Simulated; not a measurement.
Relaxed SiO$_{2}$ (space group Fd-3m):

```
SiO2
1.0
    0.00000     3.71490     3.71490
    3.71490     0.00000     3.71490
    3.71490     3.71490     0.00000
Si O
2 4
Direct
  0.75000   0.75000   0.75000
  0.50000   0.50000   0.50000
  0.62500   0.62500   0.12500
  0.62500   0.12500   0.62500
  0.62500   0.62500   0.62500
  0.12500   0.62500   0.62500
```

In each cell atom 3 (O, nearest neighbour Si at 1.609 Å; its periodic images, 5.3 Å or more away, move with it) moves by s·(-0.577, -0.577, 0.577) (towards the nearest neighbour), the rest being held.

These are PBEsol (plane waves to 420 eV, PAW, scalar-relativistic) values and carry that method's errors. k mesh 6×6×6 (Γ-centred), Fermi-Dirac smearing 0.05 eV. Energies are smeared free energies. Left out: 2 of 11 points, with atoms too close for the PAW data. SiO2 was relaxed with its symmetry unable to fall. This is a high-temperature form of SiO2. The zero of ΔE is the undisplaced structure.

| s (Å) | ΔE (meV/cell) |
|---|---|
| -0.256 | 2436 |
| -0.192 | 1276 |
| -0.128 | withheld |
| -0.064 | 130 |
| 0.000 | 0 |
| 0.064 | 130 |
| 0.128 | withheld |
| 0.192 | 1276 |
| 0.256 | 2436 |

Q: Fit an even polynomial form (powers 2, 4) to the given rows and predict ΔE at s = 0.128.

A: Least squares on the 7 given rows: ΔE = (31330)·s² + (89120)·s⁴, in meV/cell with s in Å; root-mean-square residual 0.1 meV/cell. At 0.128 the fit gives 537 meV/cell; the calculation gives 538 meV/cell, so the interpolation is off by -1 (-0.2 %). The quadratic term alone would give 513 meV/cell.

(A displaced cell: forces are minus the slopes of the energy, force constants its curvatures, and phonons follow from these.)
